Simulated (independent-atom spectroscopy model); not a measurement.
Model calculation of the angle-resolved photoelectron peak ratio of a uniform film on a substrate, with effective attenuation lengths from TPP-2M inelastic mean free paths (nominal band gaps) corrected for elastic scattering by the single-scattering albedo, Dirac-Hartree-Slater cross sections, magic-angle geometry in the dipole approximation. Angles are from the surface normal. Film Ga₂O₃ (5.65 g/cm³) on SiC (3.21 g/cm³), photon energy 1486.7 eV, peaks Ga 2p3/2 (film) and C 1s (substrate).

Attenuation lengths: 0.726 nm for the film peak in the film, 1.88 nm for the substrate peak in the film and 2.32 nm in the substrate.

Problem. The model is R = R∞·[1 − exp(−d/(L_f cos θ))]/exp(−d/(L_s cos θ)), with L_f and L_s the lengths of the film and substrate peaks in the film, and R∞ = 5.061 the ratio of the two bulk signals. How thick is the film?

```
emission angle (°)  film/substrate ratio
                 0                  5.30
                10                  5.38
                20                  5.64
                30                  6.11
                40                  6.90
                45                  7.49
                50                  8.26
                55                  9.33
```

Solution. d = 0.82 nm. At normal emission 1 − exp(−d/L_f) = 0.677 and exp(−d/L_s) = 0.646, which gives R ≈ 5.30.
